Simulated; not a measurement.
Sr$_{3}$Ta$_{2}$ZnO$_{9}$ in space group P-3m1 (No. 164; Pearson symbol hP15) at seven volumes, LDA (plane waves, PAW), shape and atoms relaxed at each. One row is withheld.

```json
[
 {"V (Å³/atom)": "11.318", "P (GPa)": "20.59", "gap on the k-mesh (eV)": "2.75"},
 {"V (Å³/atom)": "11.692", "P (GPa)": "12.53", "gap on the k-mesh (eV)": "2.91"},
 {"V (Å³/atom)": "12.065", "P (GPa)": "5.73", "gap on the k-mesh (eV)": "3.05"},
 {"V (Å³/atom)": "12.438", "P (GPa)": "0.00", "gap on the k-mesh (eV)": "3.18"},
 {"V (Å³/atom)": "12.811", "P (GPa)": "?", "gap on the k-mesh (eV)": "?"},
 {"V (Å³/atom)": "13.184", "P (GPa)": "-8.88", "gap on the k-mesh (eV)": "3.37"},
 {"V (Å³/atom)": "13.557", "P (GPa)": "-12.26", "gap on the k-mesh (eV)": "3.34"}
]
```

Q: Fit the shown pressures and predict the withheld one.

A: P = (3/2)B₀(x^(7/2) − x^(5/2))[1 + (3/4)(B′ − 4)(x − 1)] with x = (V₀/V)^(2/3). Least squares on the six rows gives V₀ = 12.439 Å³/atom, B₀ = 175 GPa, B′ = 4.71. At V = 12.811, x = 0.9805 and P = -4.81 GPa. The run itself gave -4.82 GPa.

Q: Do the same for the gap.

A: A parabola in y = ln(V/V₀) gives E_g = 3.18 + (3.4)y + (-14)y² eV; at y = 0.0295 that is 3.27 eV. The run gave 3.28 eV.

The first step of the workflow began from a Materials Project structure, measured or hypothetical; the Crystallography Open Database copy checked does not list it. With Ta and Zn taken as one species the cell has the higher symmetry Pm-3m, so it may be an ordered model of a mixed-site phase. Its standing as an ambient phase is unchecked. Symmetry was held in the LDA relaxation. At this level the phase is dynamically unstable (imaginary phonons). No spin polarisation was allowed. Scalar-relativistic: spin–orbit coupling is off unless named, which matters more the heavier the elements.

Potentials: the later of the program's two PAW sets.
